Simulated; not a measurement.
Relaxed hypothetical Rh (diamond):

```yaml
crystal:
  lattice:
    - [0.00000, 5.43306, 5.43306]
    - [2.71653, 2.71653, 5.43306]
    - [2.71653, 2.71653, 0.00000]
  atoms:
    - { symbol: Rh, position: [0.00000, 0.75000, 0.75000] }
    - { symbol: Rh, position: [0.50000, 0.75000, 0.75000] }
    - { symbol: Rh, position: [0.00000, 0.50000, 0.50000] }
    - { symbol: Rh, position: [0.50000, 0.50000, 0.50000] }
```

A phonon eigenvector at X = (0.5, 0.5, 0.0) is frozen into this cell: atom i moves by Q times the vector below, so Q is the largest atomic displacement, in Å. The cell is held. It is one choice among 2 degenerate patterns. (q is in reciprocal vectors of the primitive cell; the cell shown is doubled to hold the pattern.)

```
atom       x       y      z
----  ------  ------  -----
Rh1   -0.192   0.981  0.000
Rh2    0.192  -0.981  0.000
Rh3   -0.981   0.192  0.000
Rh4    0.981  -0.192  0.000
```

Method: PBEsol (plane waves to 420 eV, PAW, scalar-relativistic). k mesh 15×15×15 (Γ-centred), Fermi-Dirac smearing 0.05 eV. E stands for the smeared free energy. Stress and pressure are positive under compression. With partly filled bands, energies and forces of such displacements shift with the k mesh and the smearing. Rh is run without spin polarisation. Rh was placed on the diamond prototype; in this space group it isn't among the measured cells at hand, so it is a hypothetical phase, unless it forms under other conditions; the measured ambient cells at hand have space group No. 225. Rh was relaxed with its symmetry unable to fall. ΔE is measured from the undisplaced structure.

| Q (Å) | −dE/dQ from forces (eV/Å) | P (GPa) | ΔE (eV/cell) |
|---|---|---|---|
| -0.100 | 8.827 | 3.4 | ___ |
| -0.083 | 7.153 | 2.4 | 0.287 |
| -0.067 | 5.577 | 1.5 | ___ |
| -0.050 | 4.092 | 0.8 | 0.101 |
| -0.033 | 2.684 | 0.4 | 0.044 |
| -0.017 | 1.329 | 0.1 | 0.011 |
| 0.000 | 0.000 | 0.0 | 0.000 |
| 0.017 | -1.329 | 0.1 | 0.011 |
| 0.033 | -2.684 | 0.4 | 0.044 |
| 0.050 | -4.092 | 0.8 | 0.101 |
| 0.067 | -5.577 | 1.5 | ___ |
| 0.083 | -7.153 | 2.4 | 0.287 |
| 0.100 | -8.827 | 3.4 | ___ |

Complete the blanks.


- -0.100, ΔE (eV/cell): 0.420
- -0.067, ΔE (eV/cell): 0.181
- 0.067, ΔE (eV/cell): 0.181
- 0.100, ΔE (eV/cell): 0.420

(For displaced atoms, the force is minus the slope of the energy, and its curvature is a force constant, which sets phonon frequencies.)
